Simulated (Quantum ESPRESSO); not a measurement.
Field gradients of CsLiMoO4 from the PAW reconstruction of the field gradient on a scalar-relativistic PBE ground state (a modified build of Quantum ESPRESSO, JTH datasets), 22.5 Ha, k-mesh 5×5×5 through Γ:

```xyz
7
Lattice="0.0000 4.1960 4.1960 4.1960 0.0000 4.1960 4.1960 4.1960 0.0000" Properties=species:S:1:pos:R:3 pbc="T T T"
Cs     6.2940     6.2940     6.2940
Li     4.1960     4.1960     4.1960
Mo     2.0980     2.0980     2.0980
O      3.0921     5.2999     5.2999
O      5.2999     5.2999     3.0921
O      5.2999     3.0921     5.2999
O      3.0921     3.0921     3.0921
```
The cell was made here from a computed Materials Project entry: O4 and its equivalents moved by 0.04 Å along (-0.58, 0.58, 0.58), space group kept. The parent is CsLiMoO4 in F-43m; whether this form has been observed was not checked. Stability against distortions was not tested. The run has no spin polarisation.

Vzz is the sum of three terms, each taken along its main axis: the smooth valence density, the ions (nucleus and frozen core) with the augmentation charges of all other spheres, and the all-electron minus smooth density in the atom's own sphere. The split hangs on the datasets.  Cores are frozen. Against all-electron runs on small test molecules, this scheme's |Vzz| missed by −2 to +6 % on O.

```tsv
site	smooth valence density	ions and other spheres	own sphere	Vzz (a.u.)
O (atoms 4, 5, 6, 7)	-0.658	0.716	(withheld)	(withheld)
```

### Question
Some entries are withheld; supply them.

### Answer

- O (atoms 4, 5, 6, 7), own sphere: -0.017
- O (atoms 4, 5, 6, 7), Vzz (a.u.): 0.041
